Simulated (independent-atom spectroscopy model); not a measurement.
Simulated microprobe data: single-scattering Monte Carlo (8000 tracks, Dirac elastic cross sections, Joy-Luo stopping), k-ratios against notional pure-element standards, absorption on the way out, no fluorescence or Coster-Kronig feeding. H to Be give no line.

Task: At 5 keV and take-off angle 40° a compound of density 6.895 g/cm³ gives the k-ratios Y Lα 0.0650, Mo Lα 0.423, Se Lα 0.476. It holds only these elements. What is its simplest formula?

Result: The composition follows by iterating the matrix correction: YMo₆Se₈, with mass fractions Y 6.9 %, Mo 44.4 %, Se 48.7 %. The matrix corrections, mass fraction over k-ratio, are Y 1.06, Mo 1.05, Se 1.02; the escaping fractions of the generated X-rays are Y 0.92, Mo 0.95, Se 0.93.

Run: 0.21 s of CPU time on 1 thread of Intel(R) Xeon(R) Processor @ 2.60GHz (shared host), peak memory 0.87 GiB. The time includes the standards where they had not yet been cached.
